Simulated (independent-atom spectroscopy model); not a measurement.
Calculated: angle-resolved photoelectron peak ratio of a uniform film on a substrate, with effective attenuation lengths from TPP-2M inelastic mean free paths (nominal band gaps) corrected for elastic scattering by the single-scattering albedo, Dirac-Hartree-Slater cross sections, magic-angle geometry in the dipole approximation. Angles are from the surface normal. Film Cr (6.38 g/cm³) on SrTiO₃ (5.12 g/cm³), photon energy 9251.7 eV, peaks Cr 1s (film) and Ti 1s (substrate).

Attenuation lengths: 4.11 nm for the film peak in the film, 5.23 nm for the substrate peak in the film and 5.83 nm in the substrate.

Question: The model is R = R∞·[1 − exp(−d/(L_f cos θ))]/exp(−d/(L_s cos θ)), with L_f and L_s the lengths of the film and substrate peaks in the film, and R∞ = 4.189 the ratio of the two bulk signals. How thick is the film?

```csv
emission angle (°),film/substrate ratio
0,3.38
10,3.44
20,3.65
30,4.04
40,4.73
45,5.26
50,5.98
55,7.02
```

Answer: d = 2.7 nm. At normal emission 1 − exp(−d/L_f) = 0.482 and exp(−d/L_s) = 0.597, which gives R ≈ 3.38.
